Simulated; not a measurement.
PdCl2:
Space group Pnnm (No. 58); a = 3.5461 Å, b = 10.5083 Å, c = 3.3466 Å, α = 90.00°, β = 90.00°, γ = 90.00°

| atom | site | symmetry | x | y | z |
|---|---|---|---|---|---|
| Pd | 2b | ..2/m | 0.0000 | 0.0000 | 0.5000 |
| Cl | 4g | ..m | 0.3607 | 0.3607 | 0.5000 |

Relaxed with LDA.

### Question
Tabulate the valence density and the electron localisation function along the shortest Pd–Pd contact (3.35 Å), LDA (plane waves, PAW).

### Answer


```csv
distance from Pd (Å),density (e/Å³),ELF
0.33,11.77,0.47
0.50,8.53,0.60
0.67,4.38,0.60
0.84,1.64,0.48
1.00,0.68,0.28
1.17,0.37,0.16
1.34,0.25,0.12
1.51,0.20,0.11
1.67,0.19,0.10
1.84,0.20,0.11
2.01,0.25,0.12
2.18,0.37,0.16
2.34,0.68,0.28
2.51,1.64,0.48
2.68,4.38,0.60
2.84,8.53,0.60
3.01,11.77,0.47
```

The density is the valence pseudo-density with augmentation charge, so density and ELF within about 1 Å of a nucleus are not all-electron values.

The first step of the workflow began from a Materials Project structure, measured or hypothetical; the Crystallography Open Database files this formula in space group No. 58, but the cells were not matched. Whether it is the stable phase at ambient conditions was not checked. Symmetry was held in the LDA relaxation; its stability against distortions is not shown here. The run is not spin-polarised. A crystal of weakly bound chains computed without a dispersion correction: the cell and the soft elastic constants depend strongly on that.

Potentials: the later of the program's two PAW sets.
